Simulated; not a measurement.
Values for one crystal, relaxed and computed with plane-wave PAW PBE; other levels are named.

| Item | Value |
|---|---|
| Volume per atom | 17.88 Å³ |
| Band gap | 2.76 eV (indirect) |
| Electron effective mass | 0.29, 0.29, 0.52 mₑ (principal values) |
| Bulk modulus (Birch–Murnaghan fit) | 73.9 GPa |
| Valence-band maximum | at Γ |
| Hole effective mass, band 1 of 3 at the edge | 0.97 along [100], 9.8 along [110], 2.4 along [111] (mₑ) |
| Formation energy from the elements (no fitted shifts) | -1.44 eV/atom |

Question: Which of these materials gives this?
A) SnTe, rock salt
B) GaN, rock salt
C) MgS, rock salt
D) AlN, rock salt

Answer: C, MgS, rock salt

Space group Fm-3m (rock salt). Symmetry was held in the PBE relaxation. The references are the lowest solids computed at this level, not always the standard phases.

Potentials: the later of the program's two PAW sets.
